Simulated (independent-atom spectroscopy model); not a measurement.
## X-ray reflectivity of TaN / Si₃N₄ / Si / Nb₂O₅ / InP

Calculated: specular X-ray reflectivity by Parratt recursion with Névot-Croce roughness and Henke factors; no beam divergence or background; θ is the grazing angle of incidence, not 2θ. Photon energy 10000 eV; layers from the top.

| layer | density (g/cm³) | thickness (nm) | roughness of its top (nm) |
| --- | --- | --- | --- |
| TaN | 13 | 5.27 | 0.9 |
| Si₃N₄ | 2.78 | 7.46 | 0.49 |
| Si | 2.12 | 49.7 | 0.58 |
| Nb₂O₅ | 4.54 | 12.8 | 0.24 |
| InP | 4.81 | substrate | 0.16 |

| θ (°) | log₁₀ R |
| --- | --- |
| 0.06 | -0.03 |
| 0.07 | -0.03 |
| 0.08 | -0.03 |
| 0.09 | -0.04 |
| 0.1 | -0.04 |
| 0.11 | -0.05 |
| 0.12 | -0.05 |
| 0.13 | -0.06 |
| 0.14 | -0.07 |
| 0.15 | -0.07 |
| 0.16 | -0.08 |
| 0.17 | -0.09 |
| 0.18 | -0.13 |
| 0.19 | -0.11 |
| 0.2 | -0.25 |
| 0.21 | -0.12 |
| 0.22 | -0.15 |
| 0.23 | -0.43 |
| 0.24 | -0.15 |
| 0.25 | -0.21 |
| 0.26 | -0.32 |
| 0.27 | -0.39 |
| 0.28 | -0.32 |
| 0.29 | -0.33 |
| 0.3 | -0.40 |
| 0.31 | -0.51 |
| 0.32 | -0.53 |
| 0.33 | -0.49 |
| 0.34 | -0.50 |
| 0.35 | -0.59 |
| 0.36 | -0.70 |
| 0.37 | -0.71 |
| 0.38 | -0.66 |
| 0.39 | -0.67 |
| 0.4 | -0.77 |
| 0.41 | -0.88 |
| 0.42 | -0.91 |
| 0.43 | -0.86 |
| 0.44 | -0.87 |
| 0.45 | -0.95 |
| 0.46 | -1.08 |
| 0.47 | -1.15 |
| 0.48 | -1.13 |
| 0.49 | -1.12 |
| 0.5 | -1.17 |
| 0.51 | -1.30 |
| 0.52 | -1.44 |
| 0.53 | -1.48 |
| 0.54 | -1.46 |
| 0.55 | -1.47 |
| 0.56 | -1.57 |
| 0.57 | -1.76 |
| 0.58 | -1.92 |
| 0.59 | -1.92 |
| 0.6 | -1.86 |
| 0.61 | -1.92 |
| 0.62 | -2.12 |
| 0.63 | -2.43 |
| 0.64 | -2.54 |
| 0.65 | -2.40 |

The reflectivity stays below one half from 0.26° on. Away from its ends the grid shows 10 minima deeper than 0.02 in log₁₀ R, and log₁₀ R is -2.4 at 0.65°.
